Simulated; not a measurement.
# Calculated with an electronic-structure code: ScPd$_{3}$, settings compared

Run with:

```bash
dft run input.yaml --threads 1 --pin off --max-ram 2560MiB --backend cpu --events-out ev --progress --plain --runs-dir out
```

The input file (plane waves):

```yaml
crystal:
  lattice:
    - [3.998316, 0.0, 0.0]
    - [0.0, 3.998316, 0.0]
    - [0.0, 0.0, 3.998316]
  atoms:
    - { symbol: Pd, position: [0.0, 0.5, 0.5] }
    - { symbol: Pd, position: [0.5, 0.0, 0.5] }
    - { symbol: Pd, position: [0.5, 0.5, 0.0] }
    - { symbol: Sc, position: [0.0, 0.0, 0.0] }
  symmetry: { tolerance: 0.0003 }
kpoints:
  mp_grid: { grid: [5, 5, 5], shift: [0, 0, 0] }
magnetization:
  spin_polarized: false
scf:
  occupations: { method: fermi_dirac, width: 0.0907 }
hamiltonian:
  pseudopotentials: { kind: paw }
  xc: r2scan
basis:
  ecutwfc: 500
output:
  forces: true
  stress: true
  eigenvalues: true
  write_density: true
  write_potential: true
  elf: true
  volumetric_format: npy
```

Origin of the cell: a known structure type with other elements, at an estimated volume, so it need not be a known compound.

Output of this run (shortened):

```
Pseudopotentials: kind: paw
Pseudopotential: Pd, paw, valence charge 18, recommended cutoff 500 eV (meta_gga), Pd.paw
Pseudopotential: Sc, paw, valence charge 11, recommended cutoff 500 eV (meta_gga), Sc.paw
Functional definition: r2SCAN
  exchange = r2scan_x(k0 = k0, k1 = k1, a1 = a1)
  correlation = r2scan_c
Crystal: 4 atoms, lattice volume = 63.919 Å³
Basis set: ecut = 500 eV, 1647 PW (Γ), exchange–correlation on 120×120×120 points (64 copies of the dense FFT grid, shifted against one another)
Bands: 39, of which v1, the nominal top of the filled ones, is band 33 counted from 1 (32 counted from 0)
Symmetry: 48 space group operations
Space group: Pm-3m (ITA 221), of the structure as read, at distance tolerance 1.2e-3 Å
[… 7 lines left out …]
Initial density: superposition of atomic densities (neutral atoms: chi_scale 0, normalization atom), corrected by the library's trained network
Functional: x = r2scan, c = r2scan; τ floored in thin density (d = 2e-4 eV/Å³)
SCF iter   1: F=—  HF=-23101.355079 eV  Δρ=2.19e-2  dr2=4.26e-1  dr2_τ=4.10e-2
SCF iter   2: F=—  HF=-23101.372153 eV  Δρ=9.21e-3  dr2=2.39e-2  dr2_τ=1.05e-2  defer=4
SCF iter   3: F=—  HF=-23101.371707 eV  Δρ=4.19e-3  dr2=1.03e-2  dr2_τ=2.85e-4  defer=4
SCF iter   4: F=—  HF=-23101.370740 eV  Δρ=1.63e-3  dr2=1.00e-3  dr2_τ=6.56e-5  defer=4
SCF iter   5: F=—  HF=-23101.370793 eV  Δρ=3.91e-4  dr2=1.05e-4  dr2_τ=1.92e-6  defer=4
SCF iter   6: F=—  HF=-23101.370798 eV  Δρ=6.49e-5  dr2=5.68e-6  dr2_τ=5.28e-8  defer=4
SCF iter   7: F=—  HF=-23101.370783 eV  Δρ=9.59e-6  dr2=4.68e-8  dr2_τ=4.10e-9
SCF iter   8: F=-23101.370783 eV  HF=-23101.370783 eV  Δρ=2.72e-6  dr2=4.01e-9  dr2_τ=1.35e-10
SCF 1 converged in 8 iterations: F = -23101.370783 eV  dr2 = 4.01e-9
SCF converged after 8 iterations
Free energy (F): -23101.370783 eV
Harris-Foulkes:  -23101.370783 eV  (|F-HF|=2.03e-9)
Internal energy: -23101.297437 eV  (E = F + TS)
E sigma→0 (E₀):  -23101.334110 eV
Entropy (-TS):   -0.073346 eV (-18.336 meV/atom)
Fermi energy:    17.189363 eV
--- Per-component energies (eV) ---
  E_band       = -688.149730
  E_kinetic    = 1809.973515
  E_local      = -6532.296485  (includes V_loc(G=0)·N_el)
  E_nonlocal   = 729.951727
  E_hartree    = 2625.451203
  E_xc         = -583.764003
  E_vxc        = -844.513413  (∫ρ·V_xc dr)
  E_paw        = -12279.380680  (= ΣΔE_a)
  E_vpaw       = -1164.027453  (= ΣTr[D̂ρ^β])
  E_aug_tail   = 0.000322  (compensation charges beyond the density's cutoff)
  E_vtau       = 61.855201  (kinetic-family band-sum trace: ∫τ·v_τ [+ j·A + Jᵃ·Aᵃ] dr)
  E_ewald      = -8869.638285
  E_core_change = -1.594752  (= ΣΔE_core)
  E_smearing   = -0.073346  (= −TS)
  Σ components = -23101.370783   (vs F -23101.370783, Δ=0.00e0)
--- Forces (eV/Å), atoms counted from 1 ---
  atom   1  Pd     0.000000    -0.000000     0.000000
  atom   2  Pd    -0.000000    -0.000000     0.000000
  atom   3  Pd     0.000000     0.000000     0.000000
  atom   4  Sc    -0.000000     0.000000     0.000000
  max |Σ_I F_I| component: 0.0 eV/Å
--- Stress (GPa, compression-positive) ---
       -3.152453      -0.000000       0.000000
        0.000000      -3.152453       0.000000
        0.000000       0.000000      -3.152453
  P = ⅓ Tr σ = -3.1525 GPa (-31.525 kbar)
```

The same input was run again with these changes:

1. `scf.occupations.method` fermi_dirac → gaussian; `scf.occupations.width` 0.0907 → 0.01
2. `scf.mixing.preconditioner` default → kerker_dos; `scf.algorithm` default → direct_min
3. `scf.algorithm` default → density_mixing; `hamiltonian.hubbard` default → { sites: [{ species: Sc, l: d, u_eff: 2.0 }], double_counting: fll }
4. `basis.ecutwfc` 500 → "58.8 Ry"

```csv
run,end,SCF iterations,P (GPa),max force component (eV/Å),moment (μB),ΔE(σ→0) (meV/atom)
base,converged,8,-3.15,0.000,–,0
1,converged,8,-3.22,0.000,–,1.82
2,converged,6,-3.15,0.000,–,0.00
3,converged,11,-1.08,0.000,–,–
4,converged,8,-3.17,0.000,–,-5.52
```

Energies are compared only where functional, datasets, charge and starting cell are the same.

Caveats of the base run: no moments, though an odd count or open d shells may carry them; the k mesh is coarse if the cell is a metal.

The base run ran for 4 s on 1 thread of Intel(R) Xeon(R) 6975P-C (Granite Rapids), with other jobs on the host, peak memory 0.48 GiB, from the program's own first density.
